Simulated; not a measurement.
The relaxed structure here is a generated cell of Al2O3: the first start was made by a random draw of sites in a space group, and the end was not matched to a known phase here, so it may be hypothetical. Known forms of Al2O3 include space group No. 167.

One stationary structure of Al2O3. Method: PBE (plane waves to 420 eV, PAW, scalar-relativistic).

```xyz
10
Lattice="-2.9958 2.9958 2.9958 2.9958 -2.9958 2.9958 2.9958 2.9958 -2.9958" Properties=species:S:1:pos:R:3 pbc="T T T"
Al     1.4979     1.4979     1.4979
Al     1.4979     1.4979    -1.4979
Al     1.4979    -1.4979     1.4979
Al    -1.4979     1.4979     1.4979
O      1.4979     2.9958     0.0000
O      1.4979     0.0000     2.9958
O      0.0000     1.4979     2.9958
O      2.9958     1.4979     0.0000
O      2.9958     0.0000     1.4979
O      0.0000     2.9958     1.4979
```

Task: Find the space group and the Wyckoff positions (tolerance 0.01 Å).

Result: Space group Im-3m (No. 229); a = b = c = 5.992 Å, α = β = γ = 90.00°

```tsv
atom	site	symmetry	x	y	z
Al	8c	.-3m	0.2500	0.2500	0.2500
O	12d	-4m.2	0.0000	0.2500	0.5000
```

Task: Give the shortest distances between elements (the closest pairs, up to four, under 3.6 Å).

Result: Al–O 2.12 Å; O–O 2.12 Å; Al–Al 3.00 Å.

```json
{
 "volume_per_atom": "10.76 Å³",
 "band_gap": "zero (metallic)",
 "Density of states at the Fermi level": "about 0.28 states/eV/atom (0.05 eV Fermi–Dirac broadening, 11×11×11 k-mesh)"
}
```

No spin polarisation in the result.

The run could not lose the symmetry of its start: the end is stationary, and may be a saddle point rather than a minimum.

All atoms sit on sites fixed by symmetry, so only the cell could relax.
